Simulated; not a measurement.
**Relaxation of RaTe (CrB-type structure), step by step**

Method: PBE, scalar-relativistic; no spin polarisation; PAW, 600 eV, Γ-centred 4×4×4 mesh, 0.05 eV Gaussian smearing; PAW files: the program's generated set soft_2.

This is a trial structure: the heavier alkaline earths' oxides and chalcogenides take the rock-salt structure.

```yaml
crystal:
  lattice:
    - [2.675304424, -7.0695876088, 0.0]
    - [2.675304424, 7.0695876088, 0.0]
    - [0.0, 0.0, 5.2722774579]
  atoms:
    - { symbol: Ra, position: [0.85475, 0.14525, 0.25] }
    - { symbol: Ra, position: [0.14525, 0.85475, 0.75] }
    - { symbol: Te, position: [0.564, 0.436, 0.25] }
    - { symbol: Te, position: [0.436, 0.564, 0.75] }
basis:
  ecutwfc: 600
  ecutrho_ratio: 5
kpoints:
  mp_grid: { grid: [4, 4, 4] }
hamiltonian:
  xc: pbe
scf:
  occupations: { method: gaussian, width: 0.05 }
output:
  forces: true
  stress: true
  eigenvalues: true
relax:
  f_tol: 0.04
  max_steps: 40
  cell: { stress_tol: 0.4, fix: [volume] }
```

Launched as:
```sh
dft run input.yaml --threads 2 --pin off --max-ram 3072MiB --backend cpu --events-out ev --progress --plain --runs-dir out
```

Positions (Å) and forces (eV/Å) at the first step:

```xyz
4
Lattice="2.675 -7.070 0.000 2.675 7.070 0.000 0.000 0.000 5.272" Properties=species:S:1:pos:R:3:forces:R:3 pbc="T T T"
Ra    2.675   -5.016    1.318    0.000   -0.439    0.000
Ra    2.675    5.016    3.954    0.000    0.439    0.000
Te    2.675   -0.905    1.318    0.000   -2.184    0.000
Te    2.675    0.905    3.954    0.000    2.184    0.000
```

Where does the relaxation end?

After 6 further evaluations the energy is 570.4 meV/atom lower and the largest force component 0.017 eV/Å; space group Cmcm. The volume was held, and the pressure there is -1.8 GPa, so this isn't the equilibrium cell, whose volume is 44.5 against 49.9 Å³/atom here.
```xyz
4
Lattice="2.439 -7.309 0.000 2.439 7.309 0.000 0.000 0.000 5.593" Properties=species:S:1:pos:R:3 pbc="T T T"
Ra    2.439   -5.444    1.398
Ra    2.439    5.444    4.195
Te    2.439   -1.817    1.398
Te    2.439    1.817    4.195
```

The course:

```csv
step,E − E(end) (meV/atom),largest force component (eV/Å),P (GPa),a (Å),b (Å),c (Å),accepted
1,570.40,2.184,-1.37,7.559,7.559,5.272,yes
2,327.43,1.758,-2.00,7.523,7.523,5.367,yes
3,161.92,1.152,-2.22,7.534,7.534,5.419,yes
4,38.14,0.506,-2.37,7.513,7.513,5.642,yes
5,5.00,0.103,-2.09,7.686,7.686,5.671,yes
6,0.00,0.017,-1.83,7.706,7.706,5.593,yes
7,0.00,0.017,-1.83,7.706,7.706,5.593,yes
```

Late in the path the plane-wave basis is renewed for the changed cell, which shifts energy and pressure at the same geometry (Pulay error), so rows before the renewal hold an offset.

Step 3 in full:

```xyz
4
Lattice="2.603 -7.070 0.000 2.603 7.070 0.000 0.000 0.000 5.419" Properties=species:S:1:pos:R:3:forces:R:3 pbc="T T T"
Ra    2.603   -5.130    1.355    0.000   -0.245    0.000
Ra    2.603    5.130    4.064    0.000    0.245    0.000
Te    2.603   -1.296    1.355    0.000   -1.152    0.000
Te    2.603    1.296    4.064    0.000    1.152    0.000
```

Run time: 47 s on 2 threads of Intel(R) Xeon(R) 6975P-C (Granite Rapids), on a shared host, peak memory 1.1 GiB.

No spin–orbit coupling, a notable omission for heavy elements.
